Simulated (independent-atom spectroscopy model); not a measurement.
Model calculation of the angle-resolved photoelectron peak ratio of a uniform film on a substrate, with effective attenuation lengths from TPP-2M inelastic mean free paths (nominal band gaps) corrected for elastic scattering by the single-scattering albedo, Dirac-Hartree-Slater cross sections, magic-angle geometry in the dipole approximation. Angles are from the surface normal. Film MgO (3.17 g/cm³) on SiC (3.21 g/cm³), photon energy 9251.7 eV, peaks Mg 1s (film) and Si 1s (substrate).

Attenuation lengths: 13.3 nm for the film peak in the film, 12.6 nm for the substrate peak in the film and 11.2 nm in the substrate.

Q: The model is R = R∞·[1 − exp(−d/(L_f cos θ))]/exp(−d/(L_s cos θ)), with L_f and L_s the lengths of the film and substrate peaks in the film, and R∞ = 0.6326 the ratio of the two bulk signals. How thick is the film?

| emission angle (°) | film/substrate ratio |
| --- | --- |
| 0 | 2.42 |
| 10 | 2.49 |
| 20 | 2.75 |
| 30 | 3.28 |
| 40 | 4.35 |
| 45 | 5.30 |
| 50 | 6.81 |
| 55 | 9.43 |

A: d = 20 nm. At normal emission 1 − exp(−d/L_f) = 0.777 and exp(−d/L_s) = 0.203, which gives R ≈ 2.42.
